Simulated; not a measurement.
The relaxed structure here is a generated cell of Bi2Te3: the first start was made by placing the elements on the sites of a structure type, and the end was not matched to a known phase here, so it may be hypothetical. Known forms of Bi2Te3 include space group No. 166.

One stationary structure of Bi2Te3. Space group P4/mbm (No. 127). Calculation: r2SCAN (plane waves to 500 eV, PAW, scalar-relativistic).

Space group P4/mbm (No. 127); a = b = 8.9455 Å, c = 4.2569 Å, α = β = γ = 90.00°

```
atom  site  symmetry       x       y       z
----  ----  --------  ------  ------  ------
Te      2a     4/m..  0.0000  0.0000  0.0000
Te      4h      m.2m  0.1385  0.3615  0.5000
Bi      4g      m.2m  0.3008  0.1992  0.0000
```

| Property | Result |
|---|---|
| Volume per atom | 34.06 Å³ |
| Density | 7.81 g/cm³ |
| Band gap | no gap (metallic) |
| Density of states at the Fermi level | about 0.44 states/eV/atom (0.05 eV Fermi–Dirac broadening, 6×6×11 k-mesh) |
| Shortest distances | Bi–Te 2.96 Å; Te–Te 3.51 Å |
| k-mesh | 6×6×11 |

Band energies at high-symmetry points (eV from the Fermi level; labels of this space group; no spin-orbit coupling), from −5 eV up to 5.0 eV:

| point | energies |
|---|---|
| Γ | -4.44 -4.44 -4.21 -3.34 -2.76 -2.40 -2.40 -2.20 -2.20 -2.17 -2.00 -1.71 -1.58 -1.58 -0.79 -0.47 -0.47 -0.27 -0.22 0.19 0.54 1.82 1.82 1.87 1.93 1.93 2.08 3.52 3.93 3.93 4.47 |
| X | -4.32 -4.32 -3.60 -3.60 -3.13 -3.13 -2.97 -2.97 -2.18 -2.18 -1.90 -1.90 -1.12 -1.12 -0.50 -0.50 -0.02 -0.02 1.17 1.17 1.25 1.25 1.41 1.41 1.93 1.93 2.76 2.76 2.96 2.96 |
| M | -4.79 -4.79 -3.53 -3.53 -3.04 -3.04 -2.73 -2.73 -2.55 -2.55 -1.11 -1.11 -0.76 -0.76 -0.32 -0.32 -0.25 -0.25 0.08 0.08 1.25 1.25 1.88 1.88 2.10 2.10 2.18 2.18 3.76 3.76 4.89 4.89 |
| Z | -4.69 -4.69 -3.86 -3.80 -3.80 -3.34 -2.63 -2.63 -2.11 -1.64 -1.40 -1.40 -1.19 -0.99 -0.99 -0.62 -0.34 -0.12 0.04 0.62 1.67 1.67 2.31 2.93 2.93 4.27 4.46 4.46 4.50 |
| R | -4.86 -4.86 -4.81 -4.81 -3.55 -3.55 -3.30 -3.30 -2.87 -2.87 -2.48 -2.48 -2.21 -2.21 -1.89 -1.89 -0.68 -0.68 0.64 0.64 1.79 1.79 2.03 2.03 2.32 2.32 3.10 3.10 3.86 3.86 |
| A | -4.49 -4.49 -4.26 -4.26 -4.02 -4.02 -3.88 -3.88 -3.84 -3.84 -2.04 -2.04 -1.70 -1.70 -1.03 -1.03 -0.90 -0.90 -0.32 -0.32 1.35 1.35 2.39 2.39 2.66 2.66 3.26 3.26 3.95 3.95 |

No spin polarisation in the result.

The run could not lose the symmetry of its start: the end is stationary, and may be a saddle point rather than a minimum.
